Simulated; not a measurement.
# Computed frozen-phonon scan: LaNbO4 (space group I4_1/a)

Starting cell, LaNbO4 (space group I4_1/a):

```
CELL_PARAMETERS angstrom
     -2.66349     2.66349     5.65752
      2.66349    -2.66349     5.65752
      2.66349     2.66349    -5.65752
ATOMIC_POSITIONS crystal
  La 0.00000 0.00000 0.00000
  La 0.75000 0.25000 0.50000
  Nb 0.50000 0.50000 0.00000
  Nb 0.25000 0.75000 0.50000
  O  0.65172 0.58024 0.40942
  O  0.33024 0.42082 0.42852
  O  0.17082 0.24230 0.59058
  O  0.99230 0.90172 0.57148
  O  0.09828 0.66976 0.09058
  O  0.41976 0.82918 0.07148
  O  0.57918 0.00770 0.90942
  O  0.75770 0.34828 0.92852
```

A phonon eigenvector at Γ is frozen into this cell: atom i moves by Q times the vector below, so Q is the largest atomic displacement, in Å. The cell is held.

```csv
atom,x,y,z
La1,0.000,0.000,0.108
La2,0.000,0.000,-0.108
Nb3,0.000,0.000,0.245
Nb4,0.000,0.000,-0.245
O5,0.857,-0.387,0.340
O6,-0.387,-0.857,-0.340
O7,-0.857,0.387,0.340
O8,0.387,0.857,-0.340
O9,-0.857,0.387,-0.340
O10,0.387,0.857,0.340
O11,0.857,-0.387,-0.340
O12,-0.387,-0.857,0.340
```

All values below come from LDA (plane waves to 420 eV, PAW, scalar-relativistic). k mesh 7×7×7 (Γ-centred), Fermi-Dirac smearing 0.05 eV. Energies are smeared free energies. Stress and pressure are positive under compression. LaNbO4 is run without spin polarisation. LaNbO4 was relaxed with its symmetry unable to fall. This is one of several known forms of LaNbO4; the measured ambient cells at hand have space group No. 15. ΔE is measured from the undisplaced structure.

```csv
Q (Å),ΔE (eV/cell),−dE/dQ from forces (eV/Å),P (GPa)
-0.180,0.946,10.600,1.18
-0.150,0.655,8.790,0.82
-0.120,0.419,7.003,0.52
-0.090,0.235,5.235,0.29
-0.060,0.104,3.482,0.13
-0.030,0.026,1.738,0.03
0.000,0.000,0.000,0.00
0.030,0.026,-1.738,0.03
0.060,0.104,-3.482,0.13
0.090,0.235,-5.235,0.29
0.120,0.419,-7.003,0.52
0.150,0.655,-8.790,0.82
0.180,0.946,-10.600,1.18
```

Key numbers:

* **Energy at Q = 0.180 Å**: 946 meV/cell
* **Space group of the distorted cell**: C2/c (No. 15), lowered from I4_1/a
* **Symmetry of the curve**: even: the same for both signs
* **Shape of the curve**: a single well with its minimum at or next to zero displacement
* **Harmonic wavenumber from the curvature (finite differences)**: 333 cm⁻¹
* **Wavenumber by perturbation theory (DFPT, on another k mesh)**: 333 cm⁻¹

(For displaced atoms, the force is minus the slope of the energy, and its curvature is a force constant, which sets phonon frequencies.)
